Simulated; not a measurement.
Consider the following.

Ga3Mo:
```yaml
crystal:
  lattice:
    - [3.91030, 0.00000, 0.00000]
    - [0.00000, 3.91030, 0.00000]
    - [0.00000, 0.00000, 3.91030]
  atoms:
    - { symbol: Ga, position: [0.00000, 0.50000, 0.50000] }
    - { symbol: Ga, position: [0.50000, 0.50000, 0.00000] }
    - { symbol: Ga, position: [0.50000, 0.00000, 0.50000] }
    - { symbol: Mo, position: [0.00000, 0.00000, 0.00000] }
```

This is the PBEsol-relaxed structure.

### Question
All from the unnamed program at the PBEsol level (PAW), unless another level is named. Predict the bulk modulus (Birch–Murnaghan fit).

### Answer
136 GPa.

### Question
Give the elastic constants (relaxed ions, GPa).

### Answer
C11 = 69.1, C12 = 168, C44 = 46.8.

### Question
What about the highest zone-centre frequency?

### Answer
215 cm⁻¹.

Space group Pm-3m (Cu3Au type). A made-up cell: these elements were put on the sites of a structure type; neither database checked (COD, Materials Project) lists it. Its standing as an ambient phase is unchecked. Symmetry was held in the PBEsol relaxation. At this level the phase is mechanically unstable. The run is not spin-polarised. As this level gives no gap, shear constants depend on the k-mesh and smearing (Fermi–Dirac, 0.1 eV here). As this level gives no gap, phonon frequencies hold no LO–TO term and depend on the k-mesh and smearing (Fermi–Dirac, 0.1 eV here).

Potentials: the earlier of the program's two PAW sets. The files were generated under PBE; for other functionals the program regenerates the frozen cores, and for LDA and PBEsol the local potential too.
